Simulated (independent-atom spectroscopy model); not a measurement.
**Mg₃Sb₂: electron backscattering and penetration**

Material: Mg₃Sb₂, density 3.99 g/cm³ (from a cell in the Crystallography Open Database). Simulated by single-scattering Monte Carlo in a thick homogeneous target (6000 tracks per energy, so values carry statistical noise): Dirac partial-wave elastic cross sections of free atoms and continuous slowing down by the Joy-Luo formula, without straggling or secondary electrons. Tracks are followed down to 3 % of the beam energy or 100 eV, whichever is larger.

Input settings:

```yaml
task: "sem"
elements: ["Mg", "Sb"]
counts: [3, 2]
density: 3.99   # g/cm^3
beam_energy: [20, 25, 30]   # keV
tilt: 70   # deg
```

Beam tilt 70° from the normal.

```
beam (keV)  backscatter coefficient  mean exit energy / beam energy  depth holding 99 % of tracks (nm)  median deposition depth (nm)  radius holding 90 % of exits (nm)
        20                     0.61                            0.83                               2000                           520                               1200
        25                     0.62                            0.83                               2900                           760                               1700
        30                     0.63                            0.84                               4100                          1000                               2300
```

Run: 1.7 s of CPU time on 1 thread of Intel(R) Xeon(R) Processor @ 2.60GHz (shared host), peak memory 0.87 GiB.
